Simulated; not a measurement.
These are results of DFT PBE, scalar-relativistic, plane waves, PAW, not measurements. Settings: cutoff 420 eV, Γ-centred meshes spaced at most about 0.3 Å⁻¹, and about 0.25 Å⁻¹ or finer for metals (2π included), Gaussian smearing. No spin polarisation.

All energies are static (0 K, no zero-point motion).

Two forms of LiRh2 were relaxed alike.

A. Space group I4/mmm (No. 139), tetragonal, a = 2.692 Å, c = 11.629 Å. Li has 4 Li at 2.69 Å and 8 Rh at 2.76 Å; Rh has 8 Rh at 2.62–2.69 Å and 4 Li at 2.76 Å.

B. Space group P-3m1 (No. 164), trigonal, a = 2.690 Å, c = 6.662 Å. Around Li lie 6 Li at 2.69 Å and 6 Rh at 2.72 Å; Rh is surrounded by 9 Rh at 2.68–2.69 Å and 3 Li at 2.72 Å.

**Question.** Which arrangement of the elements on these sites is preferred, and by what margin?

**Answer.** B is lower, by 18 meV/atom. The two share one framework of sites and differ in which element sits where. A has space group I4/mmm (No. 139), 14.0 Å³/atom and no gap on its mesh; B has space group P-3m1 (No. 164), 13.9 Å³/atom and no gap. Counting all near atoms (those within 1.25 times the shortest distance at each site), A and B both have Li 12, Rh 12. Both come from invented guesses.

The k mesh leaves some 4 meV/atom of noise in the energy of each metallic cell. Cells relaxed within their symmetry can be saddle points.
